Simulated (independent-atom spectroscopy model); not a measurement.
Calculated thin-foil intensities (RBEB ionisation, xraylib yields and rates) for an ideal detector. Only a fixed set of main lines is modelled (Kα, Kβ; from Sc Lℓ, Lη, Lα, Lβ1-4,6,15, Lγ1-3; from Gd Mα and Mβ, which are rough), and Siegbahn partners within 80 eV are merged at their weighted mean. Lines under 0.5 % are left out. Conditions: 100 keV beam, spectrum up to 20 keV.

Q: Every element of the compound shows at least one peak. Which elements are present, and in what ratio?

```tsv
energy (keV)	relative intensity
0.677	100.0
1.254	32.5
3.045	1.5
3.443	39.1
3.663	16.5
3.734	6.8
3.905	4.6
4.132	2.0
4.376	1.4
```

In this model the signal per atom, relative to the largest, is 0.640 for the peak at 0.677, 0.831 for the peak at 1.254, 1.00 for the peak at 3.443.

A: MgSnF₄. Assignments: 0.677 F Kα1,2, 1.254 Mg Kα1,2, 3.045 Sn Lℓ, 3.443 Sn Lα1,2, 3.663 Sn Lβ1, 3.734 Sn Lβ3,4, 3.905 Sn Lβ2,15, 4.132 Sn Lγ1, 4.376 Sn Lγ2,3. Intensity over signal per atom gives F 100.0/0.640 ≈ 160, Mg 32.5/0.831 ≈ 39, Sn 39.1/1.00 ≈ 39, in the ratio 4 : 1 : 1.
